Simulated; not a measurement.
Relaxed MgSe (rock salt):

```
MgSe
1.0
    0.00000     2.73611     2.73611
    2.73611     0.00000     2.73611
    2.73611     2.73611     0.00000
Se Mg
1 1
Cartesian
  0.00000   0.00000   0.00000
  2.73611   2.73611   2.73611
```

In this cell atom 1 (Se, nearest neighbour Mg at 2.736 Å; its periodic images, 3.9 Å or more away, move with it) is moved by s along Cartesian z, unit vector (0.000, 0.000, 1.000); all other atoms and the cell stay fixed.

All values below come from r2SCAN (plane waves to 500 eV, PAW, scalar-relativistic). k mesh 8×8×8 (Γ-centred), Fermi-Dirac smearing 0.05 eV. The energy includes the smearing's −TS. MgSe was relaxed with its symmetry unable to fall. The zero of ΔE is the undisplaced structure.

```json
[
 {"s (Å)": "-0.550", "ΔE (meV/cell)": "688"},
 {"s (Å)": "-0.440", "ΔE (meV/cell)": "358"},
 {"s (Å)": "-0.330", "ΔE (meV/cell)": "…"},
 {"s (Å)": "-0.220", "ΔE (meV/cell)": "63"},
 {"s (Å)": "-0.110", "ΔE (meV/cell)": "…"},
 {"s (Å)": "0.000", "ΔE (meV/cell)": "0"},
 {"s (Å)": "0.110", "ΔE (meV/cell)": "…"},
 {"s (Å)": "0.220", "ΔE (meV/cell)": "63"},
 {"s (Å)": "0.330", "ΔE (meV/cell)": "…"},
 {"s (Å)": "0.440", "ΔE (meV/cell)": "358"},
 {"s (Å)": "0.550", "ΔE (meV/cell)": "688"}
]
```

Q: What belongs in the gaps?

A: 
- -0.330, ΔE (meV/cell): 167
- -0.110, ΔE (meV/cell): 14
- 0.110, ΔE (meV/cell): 14
- 0.330, ΔE (meV/cell): 167

(For displaced atoms, the force is minus the slope of the energy, and its curvature is a force constant, which sets phonon frequencies.)
